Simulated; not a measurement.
C₁₂S₁₃Zn₄ in space group Fm-3m (No. 225; Pearson symbol cF232) at seven volumes, the unnamed program at the PBE+D3(BJ) level (PAW), atoms relaxed at each in a fixed cubic cell. One row is withheld.

```json
[
 {"V (Å³/atom)": "62.860", "P (GPa)": "1.38", "gap on the k-mesh (eV)": "1.19"},
 {"V (Å³/atom)": "64.933", "P (GPa)": "?", "gap on the k-mesh (eV)": "?"},
 {"V (Å³/atom)": "67.005", "P (GPa)": "0.40", "gap on the k-mesh (eV)": "1.25"},
 {"V (Å³/atom)": "69.077", "P (GPa)": "0.00", "gap on the k-mesh (eV)": "1.28"},
 {"V (Å³/atom)": "71.150", "P (GPa)": "-0.35", "gap on the k-mesh (eV)": "1.30"},
 {"V (Å³/atom)": "73.222", "P (GPa)": "-0.65", "gap on the k-mesh (eV)": "1.31"},
 {"V (Å³/atom)": "75.294", "P (GPa)": "-0.91", "gap on the k-mesh (eV)": "1.32"}
]
```

### Question
Fit the shown pressures and predict the withheld one.

### Answer
P = (3/2)B₀(x^(7/2) − x^(5/2))[1 + (3/4)(B′ − 4)(x − 1)] with x = (V₀/V)^(2/3). Least squares on the six rows gives V₀ = 69.075 Å³/atom, B₀ = 12.4 GPa, B′ = 3.61. At V = 64.933, x = 1.0421 and P = 0.86 GPa. The run itself gave 0.86 GPa.

### Question
Do the same for the gap.

### Answer
A parabola in y = ln(V/V₀) gives E_g = 1.28 + (0.7)y + (-3)y² eV; at y = -0.0618 that is 1.22 eV. The run gave 1.22 eV.

The cell is a constructed one: a metal-organic framework on the MOF-5 net, with Zn₄S nodes and acetylenebis(carbodithioate) linkers; neither database checked (COD, Materials Project) lists it. Whether it is the stable phase at ambient conditions was not checked. Symmetry was held in the PBE+D3(BJ) relaxation; whether a distortion lowers the energy is not shown.

Potentials: the later of the program's two PAW sets.
